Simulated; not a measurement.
AgPt (L1₀ or tetragonal B2, space group No. 123), PBEsol (plane waves, PAW), all energies at zero smearing, with the estimated change up to a 700 eV cutoff added, with one set of potentials and settings (totals compare only within such a set). Cell of 2 atoms (1 Ag, 1 Pt): -19907.573 eV.

```
element                reference phase  E (eV/atom)
-------  -----------------------------  -----------
Ag       P6_3/mmc, 4 atoms in the cell   -7522.3024
Pt          Fm-3m, 1 atoms in the cell  -12385.3838
```

Formation energy per atom, worked out: (-19907.573 − 1×(-7522.3024) − 1×(-12385.3838))/2 = 0.056 eV/atom (5 kJ per mol of atoms), at 0 K, without zero-point energy or fitted corrections.

Space group P4/mmm (L1₀ or tetragonal B2). The start of the workflow was typed in or built on a structure type; neither database checked (COD, Materials Project) lists it. Its standing as an ambient phase is unchecked. The PBEsol relaxation kept the symmetry of its start; its stability against distortions is not shown here. No spin polarisation was allowed. The references are the lowest solids computed at this level, not always the standard phases. Scalar-relativistic: spin–orbit coupling is off unless named, which matters more the heavier the elements.

Potentials: the earlier of the program's two PAW sets. The files were generated under PBE; for other functionals the program regenerates the frozen cores, and for LDA and PBEsol the local potential too.
